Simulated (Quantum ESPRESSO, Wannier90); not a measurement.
# Tight-binding from DFT: ZrSi (Pnma)

Cell from Materials Project (mp-893), symmetrised, no further relaxation. COD (Crystallography Open Database) has the formula in 2 space groups, this one among them (matched by group alone). Method: PBEsol plane waves in Quantum ESPRESSO 7.5 (PseudoDojo norm-conserving files, 53 Ry, no spin polarisation, no spin-orbit coupling), Bloch states on a 4×4×4 mesh through Γ, Wannier90 4.0.1. Density: 6×8×6 mesh, cold smearing 0.01 Ry.

```
begin unit_cell_cart
ang
    7.0073000000    0.0000000000    0.0000000000
    0.0000000000    3.7927400000    0.0000000000
    0.0000000000    0.0000000000    5.3171300000
end unit_cell_cart
mp_grid = 4 4 4
```

Problem. Which shells of neighbouring k-points and which b-vectors and weights does Wannier90 pick for this cell and mesh?

Solution. 
```
 *---------------------------------- K-MESH ----------------------------------*
 +----------------------------------------------------------------------------+
 |                    Distance to Nearest-Neighbour Shells                    |
 |                    ------------------------------------                    |
 |          Shell             Distance (Ang^-1)          Multiplicity         |
 |          -----             -----------------          ------------         |
 |             1                   0.224166                      2            |
 |             2                   0.295422                      2            |
 |             3                   0.370843                      4            |
 |             4                   0.414159                      2            |
 |             5                   0.448331                      2            |
 |             6                   0.470933                      4            |
 |             7                   0.508725                      4            |
 |             8                   0.536913                      4            |
       ... (lines left out)
 +----------------------------------------------------------------------------+
 | The b-vectors are chosen automatically                                     |
 | SVD found small singular value, Rejecting this shell and trying the next   |
 | The following shells are used:                       1,  2,  4             |
 +----------------------------------------------------------------------------+
 |                        Shell   # Nearest-Neighbours                        |
 |                        -----   --------------------                        |
 |                          1               2                                 |
 |                          2               2                                 |
 |                          3               2                                 |
 +----------------------------------------------------------------------------+
 | Completeness relation is fully satisfied [Eq. (B1), PRB 56, 12847 (1997)]  |
 +----------------------------------------------------------------------------+
 |                  b_k Vectors (Ang^-1) and Weights (Ang^2)                  |
 |                  ----------------------------------------                  |
 |            No.         b_k(x)      b_k(y)      b_k(z)        w_b           |
 |            ---        --------------------------------     --------        |
 |             1         0.224166    0.000000    0.000000     9.950197        |
 |             2        -0.224166    0.000000    0.000000     9.950197        |
 |             3         0.000000    0.000000    0.295422     5.729079        |
 |             4         0.000000    0.000000   -0.295422     5.729079        |
 |             5         0.000000    0.414159    0.000000     2.914985        |
 |             6         0.000000   -0.414159    0.000000     2.914985        |
```
